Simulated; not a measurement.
Theory: DFT PBE, scalar-relativistic, plane waves, PAW. All cells share a 420 eV cutoff and Γ-centred k meshes spaced about 0.3 Å⁻¹ or finer (0.25 for metals, 2π included). No spin polarisation.

The zero of energy is the elements' standard structures at the same level; no fitted shifts are applied. The references include grey tin.

Temperature and zero-point effects are left out. The zero gap may come from the functional, which often closes small gaps.

The competitors are the elements and 3 reference phases of this chemical system (from databases or known types: Sn3Ge, SnGe, SnGe2), relaxed at the same level; other known phases may be missing.

**Question.** Suggest a crystal containing Sn and Ge that lies within 0.1 eV/atom of the hull of database phases or under it, and is metallic.

**Answer.** Sn₂Ge, space group P-3m1 (No. 164), at 0.035 eV/atom against the elements, with no gap on its mesh. Around Sn on its first site lie 3 Ge at 2.74 Å and 1 Sn at 2.87 Å; around Sn on its second site lie 4 Sn at 2.81–2.87 Å; Ge has 1 Ge at 2.51 Å and 3 Sn at 2.74 Å.

Space group P-3m1 (No. 164). a = 4.498 Å, b = 4.498 Å, c = 11.058 Å, α = 90.00°, β = 90.00°, γ = 120.00°
| atom | site | symmetry | x | y | z |
| --- | --- | --- | --- | --- | --- |
| Sn | 2d | 3m. | 0.3333 | 0.6667 | 0.8089 |
| Sn | 2d | 3m. | 0.3333 | 0.6667 | 0.5489 |
| Ge | 2c | 3m. | 0.0000 | 0.0000 | 0.8867 |

The lowest competing mixture:

```csv
phase,space group,source,share of atoms,ΔE_f (eV/atom)
Sn,-,element,0.6667,0.000
Ge,-,element,0.3333,-0.0032
```

The lowest database cell of Ge (-0.0032) lies slightly below the reference, hence the non-zero entry.

The candidate lies 36 meV/atom above it. The candidate matches no cell in the subsets of the Crystallography Open Database and the Materials Project at hand. Such a margin is small enough for a metastable phase. Phonons aren't part of this comparison. Other answers may fit too; this one was computed.
